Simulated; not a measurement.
## Sr2NbBiO6: do the settings matter for the field gradients?

Cell: a computed structure from the Materials Project (it need not be an observed phase), atoms as given.

Space group Pn-3:1 (No. 201); a = 8.5173 Å.

| site | Wyckoff | site symmetry | x | y | z |
| --- | --- | --- | --- | --- | --- |
| Sr1 | 2a | 23. | 0.5000 | 0.5000 | 0.5000 |
| Sr3 | 6d | 222.. | 0.0000 | 0.0000 | 0.5000 |
| Nb | 4b | .-3. | 0.2500 | 0.2500 | 0.2500 |
| Bi | 4c | .-3. | 0.7500 | 0.7500 | 0.7500 |
| O | 24h | 1 | 0.2130 | 0.2969 | 0.4805 |

One atom of each set is listed.

Reference run. Method: Kohn–Sham DFT, PBE, plane waves and PAW, scalar-relativistic, 420 eV cutoff, Γ-centred 3×3×3 k-points, Fermi–Dirac smearing 0.02 eV.

Q: The input is changed as follows: `hamiltonian.xc`: pbe → r2scan; `hamiltonian.dispersion`: not typed → d3bjatm. What happens to V_zz (10²¹ V/m²) and η?

A: 

| site | V_zz reference | η reference | V_zz changed | η changed |
| --- | --- | --- | --- | --- |
| Sr3 | 14.02 | 0.06 | 14.61 | 0.05 |
| Nb | -0.70 | 0.00 | -0.69 | 0.00 |
| Bi | -1.31 | 0.00 | -1.25 | 0.00 |
| O | 2.63 | 0.68 | 2.68 | 0.71 |

The largest change of V_zz is on Sr3, from 14.02 to 14.61. In per cent, |V_zz| changes by +4 on Sr, -1 on Nb, -5 on Bi, +2 on O (all sites that start above 0.5). Sites without a gradient aren't listed. The dispersion term itself leaves the density as it is. The cutoff that the program takes moves with it, from 420 to 500 eV. Its pressure is -6 GPa, against -2 GPa in the reference run. SCF iterations: 6 and 8.

On the reference run: The largest force is 0.4 eV/Å, so the atoms aren't at the calculated equilibrium and relaxing them would move these values. Spin–orbit coupling is left out, which by the program's warning shifts gradients at and beside heavy atoms such as Bi by some per cent, and by up to a factor of two.

Time and hardware: of two timed runs behind this (inputs of 40 atoms), the shorter took 48 s of wall time and the longer 1.7 min, on one thread of Intel Xeon Platinum 8488C (Sapphire Rapids). Launch command: `dft run input.yaml --threads 1 --pin off --max-ram 2560MiB --backend cpu --events-out ev --progress --plain --runs-dir out`. The hosts were shared, and the program was a development build.
